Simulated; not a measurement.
A starting guess for Ti3Al:

```yaml
crystal:
  lattice:
    - [5.76803, 0.00000, 0.00000]
    - [-2.88402, 4.99526, 0.00000]
    - [0.00000, 0.00000, 4.64241]
  atoms:
    - { symbol: Al, position: [0.33333, 0.66667, 0.25000] }
    - { symbol: Al, position: [0.66667, 0.33333, 0.75000] }
    - { symbol: Ti, position: [0.83300, 0.66600, 0.25000] }
    - { symbol: Ti, position: [0.16700, 0.83300, 0.75000] }
    - { symbol: Ti, position: [0.33400, 0.16700, 0.25000] }
    - { symbol: Ti, position: [0.16700, 0.33400, 0.75000] }
    - { symbol: Ti, position: [0.83300, 0.16700, 0.25000] }
    - { symbol: Ti, position: [0.66600, 0.83300, 0.75000] }
```

Q: What pressure and largest force component does the unnamed program at the PBEsol level (PAW) find here?

A: -3.9 GPa and 0.27 eV/Å.

Q: Cell and atoms are relaxed under the start's symmetry. What changes?

A: The volume shrinks by 3.5 % and the energy changes by -10 meV/atom; space group P6_3/mmc. Structure at the end of this first relaxation, on a coarse k-mesh:
```yaml
crystal:
  lattice:
    - [5.68821, 0.00000, 0.00000]
    - [-2.84411, 4.92614, 0.00000]
    - [0.00000, 0.00000, 4.60686]
  atoms:
    - { symbol: Al, position: [0.33333, 0.66667, 0.25000] }
    - { symbol: Al, position: [0.66667, 0.33333, 0.75000] }
    - { symbol: Ti, position: [0.83050, 0.66101, 0.25000] }
    - { symbol: Ti, position: [0.16950, 0.83050, 0.75000] }
    - { symbol: Ti, position: [0.33899, 0.16950, 0.25000] }
    - { symbol: Ti, position: [0.16950, 0.33899, 0.75000] }
    - { symbol: Ti, position: [0.83050, 0.16950, 0.25000] }
    - { symbol: Ti, position: [0.66101, 0.83050, 0.75000] }
```

The cell was relaxed with PBEsol under the symmetry of its start. The run is not spin-polarised.

Potentials: the later of the program's two PAW sets.
